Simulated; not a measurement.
input.yaml:

```yaml
crystal:
  lattice:
    - [0.0, 3.1006590333, 3.1006590333]
    - [3.1006590333, 0.0, 3.1006590333]
    - [3.1006590333, 3.1006590333, 0.0]
  atoms:
    - { symbol: Ag, position: [0.0, 0.0, 0.0] }
    - { symbol: At, position: [0.5, 0.5, 0.5] }
basis:
  ecutwfc: 600
  ecutrho_ratio: 5
kpoints:
  mp_grid: { grid: [8, 8, 8] }
hamiltonian:
  xc: pbesol
scf:
  occupations: { method: gaussian, width: 0.05 }
output:
  forces: true
  stress: true
  eigenvalues: true
```

The structure was built from a prototype; whether the compound forms in it isn't claimed.

Task: Before reading the output: what should come out?

Result: Pressure -1.2 GPa, gap on the mesh zero (metallic) (PBEsol, scalar-relativistic).

What the program printed, in part:

```
Warning: basis.ecutwfc = 600 eV is below the records' recommended 620 eV, and the density's cutoff is lower with it unless basis.ecutrho_ratio is high enough to keep the records' density cutoff: compare with a run at a higher cutoff
Pseudopotentials: kind: paw
Pseudopotential: Ag, paw, valence charge 19, recommended cutoff 420 eV (normal), Ag.paw
Pseudopotential: At, paw, valence charge 25, recommended cutoff 620 eV (normal), At.paw
Crystal: 2 atoms, lattice volume = 59.620 Å³
Basis set: ecut = 600 eV, 1989 PW (Γ), exchange–correlation on 80×80×80 points (8 copies of the dense FFT grid, shifted against one another)
Bands: 27, of which v1, the nominal top of the filled ones, is band 22 counted from 1 (21 counted from 0)
Symmetry: 48 space group operations
Space group: Fm-3m (ITA 225), of the structure as read, at distance tolerance 3.9e-5 Å
k-points: 29 of 512
Initial density: superposition of atomic densities (chi_scale 0.1, normalization cell, long waves kept (reshape's long-wave potential 0.00 eV rms))
Initial wavefunctions: pseudopotential atomic-orbital guess
Functional: x = pbesol(κ = 0.804, μ = 0.12346), c = pbesol(β = 0.046)
```

```
SCF iter   1: F=—  HF=-25114.634548 eV  |F-HF|=—  |Δ(HF+E_count)|=         —  Δρ=1.76e-2  dr2=2.55e-1
SCF iter   2: F=—  HF=-25114.555705 eV  |F-HF|=—  |Δ(HF+E_count)|=   7.88e-2  Δρ=7.52e-3  dr2=3.97e-2
SCF iter   3: F=—  HF=-25114.546804 eV  |F-HF|=—  |Δ(HF+E_count)|=   8.90e-3  Δρ=3.24e-3  dr2=3.16e-3
SCF iter   4: F=—  HF=-25114.546625 eV  |F-HF|=—  |Δ(HF+E_count)|=   1.79e-4  Δρ=1.23e-3  dr2=5.73e-4
SCF iter   5: F=—  HF=-25114.546737 eV  |F-HF|=—  |Δ(HF+E_count)|=   1.12e-4  Δρ=1.81e-4  dr2=1.14e-5
SCF iter   6: F=—  HF=-25114.546753 eV  |F-HF|=—  |Δ(HF+E_count)|=   1.62e-5  Δρ=1.86e-5  dr2=1.04e-7
SCF iter   7: F=-25114.546753 eV  HF=-25114.546753 eV  |F-HF|=2.91e-11  |Δ(HF+E_count)|=   5.63e-8  Δρ=1.57e-6  dr2=5.12e-10
```

```
SCF 1 converged in 7 iterations: F = -25114.546753 eV  dr2 = 5.12e-10
SCF converged after 7 iterations
Free energy (F): -25114.546753 eV
E sigma→0 (E₀):  -25114.546587 eV
Entropy (-TS):   -0.000332 eV (-0.166 meV/atom)
Fermi energy:    10.990508 eV
--- Per-component energies (eV) ---
  E_band       = -1483.764073
  E_kinetic    = 1401.958363
  E_local      = -10552.543378  (includes V_loc(G=0)·N_el)
  E_nonlocal   = 2097.635939
  E_hartree    = 3719.280629
  E_xc         = -439.481844
  E_vxc        = -534.810384  (∫ρ·V_xc dr)
  E_paw        = -14891.622863  (= ΣΔE_a)
  E_vpaw       = -1334.566284  (= ΣTr[D̂ρ^β])
  E_aug_tail   = -0.000057  (compensation charges beyond the density's cutoff)
  E_ewald      = -6450.506246
  E_core_change = 0.733037  (= ΣΔE_core)
  E_smearing   = -0.000332  (= −TS)
--- Forces (eV/Å), atoms counted from 1 ---
  atom   1  Ag     0.00000000     0.00000000     0.00000000
  atom   2  At     0.00000000     0.00000000     0.00000000
--- Stress (GPa, compression-positive) ---
       -1.222694       0.000000       0.000000
        0.000000      -1.222694       0.000000
        0.000000       0.000000      -1.222694
  P = ⅓ Tr σ = -1.2227 GPa (-12.227 kbar)
```

It took of the order of 5 core-seconds on a shared host.

Scalar-relativistic only: spin–orbit splittings of the heavy atoms' levels are missing. The cutoff lies a little under the one recommended for one of the datasets.
